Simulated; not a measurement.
Given:

YbBrO:
```
YbBrO
1.0
    3.75050     0.00000     0.00000
    0.00000     3.75050     0.00000
    0.00000     0.00000     8.44902
Br Yb O
2 2 2
Direct
  0.00000   0.50000   0.67257
  0.50000   0.00000   0.32743
  0.00000   0.50000   0.13404
  0.50000   0.00000   0.86596
  0.00000   0.00000   0.00000
  0.50000   0.50000   0.00000
```
The run is spin-polarised.

This is the r²SCAN+D4-relaxed structure.

**Question.** All from DFT-r²SCAN+D4 with PAW potentials, unless another level is named. Estimate the magnetic order.

**Answer.** ferromagnetic.

**Question.** Next, the Bader charges?

**Answer.** Br -0.76, Yb +2.10, O -1.35 e.

Space group P4/nmm. The workflow started from an entry of the Crystallography Open Database (COD). Its standing as an ambient phase is unchecked. The r²SCAN+D4 relaxation kept the symmetry of its start; whether a distortion lowers the energy is not shown. The final state is ferromagnetic, chosen from 2 collinear starts compared on coarse meshes (ties went to the first, and starts can fall back to one state), not a proven ground state. The 4f shell is in the valence, and the state reached may lie above the lowest one. Other orbital occupations within this spin state were not tried. No Hubbard U is applied. Scalar-relativistic: spin–orbit coupling is off unless named, which matters more the heavier the elements.

Potentials: the later of the program's two PAW sets.
